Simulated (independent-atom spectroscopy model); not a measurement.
## X-ray reflectivity of Fe / BaTiO₃ / MgO

Model calculation of the specular X-ray reflectivity by Parratt recursion with Névot-Croce roughness and Henke factors; no beam divergence or background; θ is the grazing angle of incidence, not 2θ. Photon energy 8047.8 eV; layers from the top.

| layer | density (g/cm³) | thickness (nm) | roughness of its top (nm) |
| --- | --- | --- | --- |
| Fe | 7.24 | 22.4 | 0.23 |
| BaTiO₃ | 5.71 | 15.1 | 0.17 |
| MgO | 3.58 | substrate | 0.24 |

| θ (°) | log₁₀ R |
| --- | --- |
| 0.08 | -0.02 |
| 0.11 | -0.03 |
| 0.14 | -0.05 |
| 0.17 | -0.06 |
| 0.2 | -0.07 |
| 0.23 | -0.09 |
| 0.26 | -0.11 |
| 0.29 | -0.14 |
| 0.32 | -0.19 |
| 0.35 | -0.29 |
| 0.38 | -0.51 |
| 0.41 | -0.91 |
| 0.44 | -1.09 |
| 0.47 | -1.14 |
| 0.5 | -1.46 |
| 0.53 | -1.65 |
| 0.56 | -1.76 |
| 0.59 | -1.85 |
| 0.62 | -1.78 |
| 0.65 | -1.92 |
| 0.68 | -2.34 |
| 0.71 | -2.38 |
| 0.74 | -2.20 |
| 0.77 | -2.30 |
| 0.8 | -2.45 |
| 0.83 | -2.48 |
| 0.86 | -2.66 |
| 0.89 | -2.95 |
| 0.92 | -2.73 |
| 0.95 | -2.58 |
| 0.98 | -2.72 |
| 1.01 | -3.07 |
| 1.04 | -3.11 |
| 1.07 | -3.06 |
| 1.1 | -3.16 |
| 1.13 | -3.11 |
| 1.16 | -2.99 |
| 1.19 | -3.11 |
| 1.22 | -3.55 |
| 1.25 | -3.60 |

The reflectivity stays below one half from 0.38° on. Away from its ends the grid shows 5 minima deeper than 0.02 in log₁₀ R, and log₁₀ R is -3.6 at 1.25°. Above the critical angle this step would barely resolve the fastest fringes.
